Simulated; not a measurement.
SnRu$_{3}$C (anti-perovskite, space group No. 221) at seven volumes, PBE in a plane-wave PAW code, scaled uniformly. One row is withheld.

```tsv
V (Å³/atom)	P (GPa)
12.457	29.11
12.868	17.68
13.278	?
13.689	0.01
14.100	-6.78
14.510	-12.47
14.921	-17.24
```

Question: Fit the shown pressures and predict the withheld one.

Answer: Third-order Birch–Murnaghan: P = (3/2)B₀(x^(7/2) − x^(5/2))[1 + (3/4)(B′ − 4)(x − 1)] with x = (V₀/V)^(2/3). Least squares on the six rows gives V₀ = 13.690 Å³/atom, B₀ = 246.0 GPa, B′ = 4.79. At V = 13.278, x = 1.0206 and P = 8.09 GPa. The run itself gave 8.08 GPa.

Space group Pm-3m (anti-perovskite). The start of the workflow was typed in or built on a structure type; neither database checked (COD, Materials Project) lists it. Its standing as an ambient phase is unchecked. The cell was relaxed with PBE under the symmetry of its start; its stability against distortions is not shown here. The run is not spin-polarised. Spin–orbit coupling is left out wherever it is not named.

Potentials: the earlier of the program's two PAW sets.
